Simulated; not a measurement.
The slice is one period of a (100) plane through atoms; its size isn't given.

Computed with PBEsol (plane waves to 420 eV, PAW, scalar-relativistic). Near the nuclei the fields are pseudised (PAW); where an atom keeps semicore shells as valence, they peak there.

```
|@%*=-----=*%|
|**=========*|
|============|
|----=-:-=---|
|:::--=-=--::|
|...:-===-:..|
|  .:-----:. |
|  ..:---:.. |
|  ..:---:.. |
|  ..:::::.. |
|  ..:::::.. |
|.....:::....|
|............|
|::...   ...:|
|:::..   ..::|
|--::.   .::-|
|==-:.   .:-=|
|**=-:...:-=*|
|@%*=::.::=*%|
|@@*=-:::-=*@|
```
Scale: ten equal steps from -1.43 (start of ' ') to 1.53 (end of '@'), in the order ' .:-=+*#%@'. Values: log₁₀ of the valence density in e/Å³. The map has 12 points along u (one character each, u = 0 at the left) and 20 along v (v = 0 in the bottom row). The scale is logarithmic, as a density can span decades between atoms and voids.

```
|x26897679862|
|458998589985|
|678994x49987|
|56886xxx6886|
|33565xxx5653|
|013566566531|
|001468886410|
|001368886310|
|001356765310|
|012345554321|
|123445554432|
|223444444432|
|333333333333|
|443221112234|
|664210001246|
|776310001367|
|776520002567|
|456531013565|
|x25653235652|
|xx477545774x|
```
Scale: ten equal steps from 0.02 (start of '0') to 0.89 (end of '9'), in the order '0123456789'. Values: electron localisation function (ELF). The map has 12 points along u (one character each, u = 0 at the left) and 20 along v (v = 0 in the bottom row). Points within 0.4 Å of a nucleus are blanked (x), as the pseudised field means little there.

Problem. Which relaxed crystal do these maps come from?
(A) CoAs (space group Pnma)
(B) ZrRh (space group Pnma)
(C) hypothetical BAs (space group Pnma)

Solution. C, hypothetical BAs (space group Pnma). Atoms on the slice: B at (0.50, 0.79); As at (0.00, 0.00)

All were relaxed with their symmetry unable to fall. BAs was placed on the given prototype; in this space group it isn't among the measured cells at hand, so it is a hypothetical phase, unless it forms under other conditions; the measured ambient cells at hand have space group No. 216. CoAs is run without spin polarisation. ZrRh is run without spin polarisation.
